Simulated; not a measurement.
Input:

WS:
```yaml
crystal:
  lattice:
    - [3.11331, 0.00000, 0.00000]
    - [-1.55665, 2.69620, 0.00000]
    - [0.00000, 0.00000, 3.46006]
  atoms:
    - { symbol: W, position: [0.00000, 0.00000, 0.00000] }
    - { symbol: S, position: [0.33333, 0.66667, 0.50000] }
```

This is the PBE-relaxed structure.

### Question
All from PBE in a plane-wave PAW code, unless another level is named. Estimate the electronic character.

### Answer
metallic (no gap).

### Question
What about the density of states at the Fermi level?

### Answer
0.96 states/eV per atom (mean over ±0.08 eV).

### Question
Predict the formation energy from the elements (no fitted shifts).

### Answer
0.16 eV/atom.

### Question
What about the gap with spin–orbit coupling?

### Answer
none (metallic).

Space group P-6m2. The start of the workflow was typed in or built on a structure type; neither database checked (COD, Materials Project) lists it. Whether it is the stable phase at ambient conditions was not checked. The cell was relaxed with PBE under the symmetry of its start; whether a distortion lowers the energy is not shown. The workflow began spin-polarised and lost its moments. Its formation energy is positive at this level, so the cell may be metastable or incomplete. The references are the lowest solids computed at this level, not always the standard phases. Spin–orbit coupling is left out wherever it is not named.

Potentials: the earlier of the program's two PAW sets.
